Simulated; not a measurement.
The cell whose phonons are given is a generated cell of Be: the first start was made by placing the elements on the sites of a structure type, and the end was not matched to a known phase here, so it may be hypothetical. Known forms of Be include space group No. 194.

Phonons of a relaxed structure of Be by density-functional perturbation theory (low response-accuracy setting, no LO–TO term) at Γ and zone-boundary points with q components 0 or ½ of the primitive reciprocal vectors. Calculation: PBEsol (plane waves to 420 eV, PAW, scalar-relativistic). Γ-centred k-mesh 26×26×26, Fermi–Dirac smearing 0.05 eV. The values are rounded to 5 cm⁻¹; in metals and narrow-gap cells they move by 10 % and more with mesh and smearing.

```yaml
crystal:
  lattice:
    - [0.00000, 1.57380, 1.57380]
    - [1.57380, 0.00000, 1.57380]
    - [1.57380, 1.57380, 0.00000]
  atoms:
    - { symbol: Be, position: [0.00000, 0.00000, 0.00000] }
```

Space group Fm-3m (No. 225), fcc (Cu type).

| q | wavenumbers (cm⁻¹; i marks imaginary) |
|---|---|
| Γ | 0 (×3) |
| L (½, 0, 0) | 450 (×2), 635 |
| X (½, ½, 0) | 585 (×2), 610 |

No instability shows at these points (nothing beyond 15i cm⁻¹, the threshold used here). Other wavevectors were not sampled, so this does not prove stability.

No spin polarisation in the result.
